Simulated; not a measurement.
An input:

Input:
```yaml
crystal:
  lattice:
    - [1.6568, -5.239, 0.0]
    - [1.6568, 5.239, 0.0]
    - [0.0, 0.0, 4.3763]
  atoms:
    - { symbol: P, position: [0.39832, 0.60168, 0.58056] }
    - { symbol: P, position: [0.60168, 0.39832, 0.41944] }
    - { symbol: P, position: [0.89832, 0.10168, 0.91944] }
    - { symbol: P, position: [0.10168, 0.89832, 0.08056] }
kpoints:
  mp_grid: { grid: [8, 8, 6] }
hamiltonian:
  xc: r2scan
  pseudopotentials: { paw: { folder: ./paw }, kind: paw }
scf:
  occupations: { method: gaussian, width: 0.05 }
relax:
  f_tol: 0.02
  max_steps: 150
  cell: {}
output: { eigenvalues: true }
```

Problem. How many symmetry operations and irreducible k-points will the run report?

Solution. 8 operations, 84 of 384 k-points.

Problem. With a cutoff of 500 eV, how many plane waves at Γ?

Solution. 1887.

It took about 70 core-seconds (a rough figure) on shared server cores.

Space group Cmce (black phosphorus). Symmetry was held in the r²SCAN relaxation. A crystal of weakly bound layers computed without a dispersion correction: the cell and the soft elastic constants depend strongly on that.

Potentials: the earlier of the program's two PAW sets. The files were generated under PBE; for other functionals the program regenerates the frozen cores, and for LDA and PBEsol the local potential too.

The program is a plane-wave DFT code.
